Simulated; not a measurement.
# Fields on a plane of hypothetical GeS2 (2H-MoS2 type, space group P6_3/mmc)

```xyz
6
Lattice="3.4205 0.0000 0.0000 -1.7103 2.9622 0.0000 0.0000 0.0000 10.5435" Properties=species:S:1:pos:R:3 pbc="T T T"
Ge     0.0000     1.9748     2.6359
Ge     1.7103     0.9874     7.9077
S      0.0000     1.9748     6.3796
S      1.7103     0.9874     1.1079
S      1.7103     0.9874     4.1639
S      0.0000     1.9748     9.4357
```

The slice is a (0001) plane (indices of the conventional cell) through the point (0.333, 0.667, 0.895) (fractional), spanned by u = [110] and v = [1 -1 0] in vectors of this cell: u (3.42 Å) and v (5.92 Å, at 90° to u). It covers one period; positions are fractions (u, v).

Atoms on it: S at (0.00, 0.00); S at (0.50, 0.50).

All values below come from PBEsol (plane waves to 420 eV, PAW, scalar-relativistic). k mesh 16×16×5. These are valence fields of a PAW run, semicore shells included where kept as valence: close to a nucleus they are smooth pseudo fields. GeS2 was placed on the 2H-MoS2 prototype; in this space group it isn't among the measured cells at hand, so it is a hypothetical phase, unless it forms under other conditions. GeS2 was relaxed with its symmetry unable to fall.

```
|88999999998877666666778899999999|
|99999999998877666666778899999999|
|99999999887777666666777788999999|
|99999988887766666666667788889999|
|88888877777766666666667777778888|
|77777777666666666666666666777777|
|66666666666666777777666666666666|
|55556666667777777777777766666655|
|55556666777788888888887777666655|
|55556677778899999999998877776655|
|55666677889999999999999988776666|
|66667788889999999999999988887766|
|66667788999999998899999999887766|
|66667788999999880088999999887766|
|66667788999999998899999999887766|
|66667788999999999999999999887766|
|66667777889999999999999988777766|
|66666677888899999999998888776666|
|66666677777788888888887777776666|
|66666666667777777777777766666666|
|77776666666666666666666666666677|
|77777777666666555555666666777777|
|88888877776666555555666677778888|
|99999988777766555555667777889999|
|99999999887766665566667788999999|
|99999999888877666666778888999999|
|88999999998877666666778899999999|
|00889999998877666666778899999988|
```
Scale: ten equal steps from -3.00 (start of '0') to 0.06 (end of '9'), in the order '0123456789'. Values: log₁₀ of the valence density in e/Å³. The map has 16 points along u (two characters each, u = 0 at the left) and 28 along v (v = 0 in the bottom row). The scale is logarithmic, as a density can span decades between atoms and voids; values under 0.001 e/Å³ are set to 0.001.

```
|xxxxxxxxxx11667788776611xxxxxxxx|
|xxxxxxxxxx22667777776622xxxxxxxx|
|xxxxxxxx004466777777664400xxxxxx|
|xxxxxx0044667777777777664400xxxx|
|00113355667777777777777766553311|
|66667777888877777777778888777766|
|88888888888877776677778888888888|
|99999999887766555555667788999999|
|99999988775522000000225577889999|
|999999774400xxxxxxxxxx0044779999|
|9999885500xxxxxxxxxxxxxx00558899|
|99997733xxxxxxxxxxxxxxxxxx337799|
|99886611xxxxxxxxxxxxxxxxxx116688|
|88886600xxxxxxxxxxxxxxxxxx006688|
|88776611xxxxxxxxxxxxxxxxxx116677|
|77776622xxxxxxxxxxxxxxxxxx226677|
|7777664400xxxxxxxxxxxxxx00446677|
|777777664400xxxxxxxxxx0044667777|
|77777777665533110011335566777777|
|77777788887777666666777788887777|
|66777788888888888888888888887777|
|55556677889999999999999988776655|
|00002255778899999999998877552200|
|xxxxxx0044779999999999774400xxxx|
|xxxxxxxx005588999999885500xxxxxx|
|xxxxxxxxxx33779999997733xxxxxxxx|
|xxxxxxxxxx11668899886611xxxxxxxx|
|xxxxxxxxxx00668888886600xxxxxxxx|
```
Scale: ten equal steps from 1.82 (start of '0') to 8.68 (end of '9'), in the order '0123456789'. Values: electrostatic potential energy of an electron, from the cell's mean, in eV. The map has 16 points along u (two characters each, u = 0 at the left) and 28 along v (v = 0 in the bottom row). Points within 1 Å of a nucleus are blanked (x), as the pseudised field means little there. The zero, the cell's mean, hangs on the PAW cores.
